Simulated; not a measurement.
CoSi$_{2}$ (fluorite or antifluorite type), relaxed and computed with several functionals (plane waves, PAW). Much of their spread follows the volume that each gives.

```
functional  V (Å³/atom)  B₀ by P(V) fit (GPa)
----------  -----------  --------------------
PBEsol            12.50                   194
LDA               12.23                     ?
r²SCAN            12.51                   197
PBE               12.83                   178
```

### Question
Fit a straight line to ln B₀ against ln V and predict the withheld value.

### Answer
Least squares on the 3 shown rows: ln B₀ = -3.64 × ln V + (14.471), with a scatter of 1 %. For LDA this gives 212. The run itself gave 203, outside the scatter: the line misses something about this case.

All cells were relaxed under the symmetry of their starts (and spin orders); stability against distortions was not tested throughout. Rows with no word on spin ran without spin polarisation.

Potentials: the earlier of the program's two PAW sets. The files were generated under PBE; for other functionals the program regenerates the frozen cores, and for LDA and PBEsol the local potential too.

The program is a plane-wave DFT code.
